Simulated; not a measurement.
GeTe:
```
CELL_PARAMETERS angstrom
      2.11325     1.22009     3.64703
     -2.11325     1.22009     3.64703
      0.00000    -2.44017     3.64703
ATOMIC_POSITIONS crystal
  Ge 0.23389 0.23389 0.23389
  Te 0.76611 0.76611 0.76611
```

Relaxed with PBE. Special points in fractions of this cell's reciprocal vectors: Γ (0.000, 0.000, 0.000); T (0.500, 0.500, 0.500); H2 (0.759, 0.241, 0.500); H0 (0.500, -0.241, 0.241); L (0.500, 0.000, 0.000); S0 (0.371, -0.371, 0.000); S2 (0.629, 0.000, 0.371); F (0.500, 0.000, 0.500).

**Question.** List the band energies nearest the valence-band maximum at these points for DFT-PBE with PAW potentials.

**Answer.** In eV from the valence-band maximum; about four levels below and three above (degenerate sets whole), none deeper than 8.9 eV; points with the same levels are listed once.

```json
[
 {"k": "Γ", "below": "-4.96 -1.70 -1.58 -1.58", "above": "2.71 3.28 3.28"},
 {"k": "T", "below": "-8.45 -1.32 -1.32 -0.34", "above": "0.89 0.89 1.37"},
 {"k": "H2", "below": "-8.06 -4.53 -4.41 -0.63", "above": "1.31 5.23 5.25"},
 {"k": "L", "below": "-8.76 -1.76 -1.67 -0.21", "above": "0.56 0.79 1.16"},
 {"k": "S0", "below": "-8.12 -4.84 -2.91 -2.43", "above": "3.16 3.61 4.95"},
 {"k": "F", "below": "-7.41 -5.01 -3.31 -3.29", "above": "2.31 5.22 5.84"}
]
```

Space group R3m. Symmetry was held in the PBE relaxation. Spin–orbit coupling is left out wherever it is not named.

Potentials: the later of the program's two PAW sets.
